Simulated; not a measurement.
## ThAs in the rocksalt structure

The computed numbers are results of LDA, scalar-relativistic (no spin polarisation) in a plane-wave PAW code at 420 eV, Γ-centred 10×10×10 mesh, 0.05 eV Gaussian smearing; PAW files: the program's generated set soft_2.

```
Th As
1.0
     0.00000    2.95579    2.95579
     2.95579    0.00000    2.95579
     2.95579    2.95579    0.00000
Th As
1 1
Direct
  0.50000 0.50000 0.50000
  0.00000 0.00000 0.00000
```

The start was a prototype's sites filled with these elements; the Crystallography Open Database holds the compound in this structure.

Cell and atoms are those of this level's equilibrium.

The cell has space group Fm-3m (read at 0.01 Å). In it the stress is 0.00, 0.00, 0.00, 0.00, 0.00, 0.00 GPa and the largest force component 0.000 eV/Å. Each change below starts from this cell, without further relaxation. Stress is in GPa, positive in compression, in the order xx, yy, zz, yz, xz, xy; energies are counted from the cell above and are free energies with the smearing's entropy, which match forces and stress in a metal.

Task: What happens when atom 1 (Th) is moved by 0.08 Å along z?

Result: The energy changes by 26.8 meV per cell, and the force on it along the shift is -0.673 eV/Å (−F/u = 8.41 eV/Å²). Stress: -0.03, -0.03, 0.73, 0.00, 0.00, 0.00.
```
atom  Fx (eV/Å)     Fy      Fz
 Th1      0.000  0.000  -0.673
 As2      0.000  0.000   0.673
```
In a harmonic crystal the energy would rise by −½F·u = ½ × 8.41 × 0.08² eV = 26.9 meV, which matches.

Task: What stress follows from an engineering strain of -1 % in yz, atoms carried along?

Result: -0.01, 0.00, 0.00, 0.23, 0.00, 0.00 GPa; the energy changes by 0.4 meV per cell.
The change of the stress over the strain gives a clamped-atom stiffness of about 23 GPa for this component.

No spin–orbit coupling, a notable omission for heavy elements. The cell is a metal with an odd number of electrons, and spin polarisation wasn't tried.

Time and hardware: 3 timed runs behind this (LDA single point; inputs of 2 atoms) needed 2.2 to 3 s of wall time each, on 4 threads (processor not recorded). Launch command: `dft run input.yaml --threads 4 --pin off --max-ram 4096MiB --backend cpu --events-out ev --progress --plain --runs-dir out`. The program was a development build.
